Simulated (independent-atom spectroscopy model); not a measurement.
Microprobe k-ratios of CeRh₂

Material: CeRh₂, density 10.599 g/cm³ (from a DFT-relaxed cell). k-ratios are calculated against notional pure-element standards by Monte Carlo with 8000 tracks; absorption is included, secondary fluorescence is not, and H to Be give no line.

Input settings:

```yaml
task: "epma"
elements: ["Ce", "Rh"]
counts: [1, 2]
density: 10.599   # g/cm^3
beam_energy: 10.0   # keV
take_off_angle: 40   # deg
```

Beam 10 keV at normal incidence, take-off angle 40°.

| line | mass share (%) | k-ratio | k / mass fraction | escaping fraction | mean depth (nm) |
| --- | --- | --- | --- | --- | --- |
| Ce Lα | 40.5 | 0.373 | 0.92 | 0.95 | 58 |
| Rh Lα | 59.5 | 0.592 | 1.00 | 0.90 | 75 |

Run: 0.45 s of CPU time on 1 thread of Intel(R) Xeon(R) Processor @ 2.60GHz (shared host), peak memory 0.87 GiB. The time includes the standards where they had not yet been cached.
